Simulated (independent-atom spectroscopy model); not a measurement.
Simulated ion backscattering from a thin film (Rutherford cross sections with L'Ecuyer screening, mean atomic weights, no energy loss or resonances); ideal resolution, and atoms about as light as the ion give no peak. Conditions: 2 MeV ⁴He ions, scattering angle 160°.

Question: Which composition gives this spectrum?

```csv
energy (keV),relative intensity
1146,12.4
1534,17.0
1823,100.0
```

In this model the signal per atom, relative to the largest, is 0.0413 for the peak at 1146, 0.170 for the peak at 1534, 1.00 for the peak at 1823.

A. Er₃Si₂Ni₆
B. ErSiNi
C. Er₂Si₅Ni₃
D. ErSi₃Ni

Answer: D. Assignments: 1146 Si, 1534 Ni, 1823 Er. Intensity over signal per atom gives Si 12.4/0.0413 ≈ 300, Ni 17.0/0.170 ≈ 100, Er 100.0/1.00 ≈ 100, in the ratio 3 : 1 : 1.
